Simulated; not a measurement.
**How far is this GeCl₂ from the hull?**

Computed with DFT PBE+D3(BJ), scalar-relativistic, plane waves, PAW. Settings: cutoff 420 eV, Γ-centred meshes spaced at most about 0.3 Å⁻¹ (2π included), Gaussian smearing. No spin polarisation.

Energies over the elements count from the elements' standard structures at the same level (Cl₂ as a molecule), with no fitted energy shifts.

These are static total energies at zero pressure.

The competitors are the elements and 2 reference phases of this chemical system (from databases or known types: Ge3Cl8, GeCl4), relaxed at the same level; other known phases may be missing.

The candidate was reached from: sheets of the NiO2 type stacked in turn.

```
Ge Cl
1.0
     3.88199    0.00000    0.00000
    -1.94100    3.36190    0.00000
     0.00000    0.00000   13.21138
Ge Cl
2 4
Direct
  0.00000 0.00000 0.00000
  0.00000 0.00000 0.50000
  0.66667 0.33333 0.11288
  0.33333 0.66667 0.88712
  0.66667 0.33333 0.38712
  0.33333 0.66667 0.61288
```

The lowest competing mixture at this composition:

```csv
phase,space group,source,share of atoms,ΔE_f (eV/atom)
Ge,-,element,0.1667,-0.0004
GeCl4,P2_1/c (No. 14),COD,0.8333,-1.043
```

The lowest database cell of Ge (-0.0004) lies slightly below the reference, hence the non-zero entry.

Q: What are the hull's energy here, the candidate's formation energy and its margin?

A: The hull lies at -0.869 eV/atom, the weighted sum of the last column. The candidate has -0.875 eV/atom, which is level with it within the noise. The candidate matches no cell in the subsets of the Crystallography Open Database and the Materials Project at hand. Checks: imaginary modes on a 2×2×1 q mesh (to 71i cm⁻¹). So it is a saddle point, neither stable nor metastable. Shaken at random and relaxed again it fell by 20 meV/atom, so it probably isn't a firm minimum.
